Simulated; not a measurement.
SiC in space group Pm-3n (No. 223; Si on 6c, C on 6d) at seven volumes, r²SCAN (plane waves, PAW), scaled uniformly. One row is withheld.

| V (Å³/atom) | P (GPa) | gap on the k-mesh (eV) |
|---|---|---|
| 11.431 | 20.18 | 2.13 |
| 11.808 | 12.45 | 2.13 |
| 12.185 | ? | ? |
| 12.562 | 0.01 | 2.11 |
| 12.939 | -4.97 | 2.10 |
| 13.315 | -9.26 | 2.08 |
| 13.692 | -12.97 | 2.06 |

Fit the shown pressures and predict the withheld one.

P = (3/2)B₀(x^(7/2) − x^(5/2))[1 + (3/4)(B′ − 4)(x − 1)] with x = (V₀/V)^(2/3). Least squares on the six rows gives V₀ = 12.563 Å³/atom, B₀ = 178 GPa, B′ = 3.87. At V = 12.185, x = 1.0206 and P = 5.77 GPa. The run itself gave 5.78 GPa.

Do the same for the gap.

A parabola in y = ln(V/V₀) gives E_g = 2.11 + (-0.4)y + (-2)y² eV; at y = -0.0306 that is 2.12 eV. The run gave 2.12 eV.

The start of the workflow was typed in or built on a structure type; neither database checked (COD, Materials Project) lists it. It is not the phase usual at ambient conditions (space group No. 186, 216). Symmetry was held in the r²SCAN relaxation; whether a distortion lowers the energy is not shown.

Potentials: the later of the program's two PAW sets.
